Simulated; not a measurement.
**How far is this ScF₃ from the hull?**

Computed with DFT PBE, scalar-relativistic, plane waves, PAW. Settings: cutoff 420 eV, Γ-centred meshes spaced at most about 0.3 Å⁻¹ (2π included), Gaussian smearing. No spin polarisation.

Energies over the elements count from the elements' standard structures at the same level (F₂ as a molecule), with no fitted energy shifts.

These are static total energies at zero pressure.

The competitors are the elements and 1 reference phase of this chemical system (from databases or known types: ScF3), relaxed at the same level; other known phases may be missing.

The candidate was reached from: 6-connected net, bridging atoms on its edges.

```
Sc F
1.0
     5.60299    0.00000    0.00000
    -2.80149    4.85233    0.00000
     0.00000    0.00000    9.87375
Sc F
4 12
Cartesian
  0.0000 0.0000 4.9369
  0.0000 0.0000 0.0000
  2.8015 1.6174 2.4684
  0.0000 3.2349 7.4053
  2.8015 3.1952 3.7625
  4.1679 0.8285 3.7625
  1.4351 0.8285 3.7625
  1.3664 4.0238 6.1113
  -1.3664 4.0238 6.1113
  0.0000 1.6571 6.1113
  2.8015 3.1952 1.1744
  4.1679 0.8285 1.1744
  1.4351 0.8285 1.1744
  1.3664 4.0238 8.6993
  -1.3664 4.0238 8.6993
  0.0000 1.6571 8.6993
```

Task: Is it stable, and against what?

Result: Not the lowest form: another structure of the same formula lies lower. Its formation energy is -3.918 eV/atom. The lowest competing phase at this composition is this:

```
phase      space group             source  share of atoms  ΔE_f (eV/atom)
 ScF3  Pm-3m (No. 221)  Materials Project          1.0000          -3.968
```

The candidate lies 50 meV/atom above this phase. The candidate matches no cell in the subsets of the Crystallography Open Database and the Materials Project at hand. That margin is within the range where metastable phases are often made. Shaken at random and relaxed again it fell by 21 meV/atom, so it probably isn't a firm minimum.
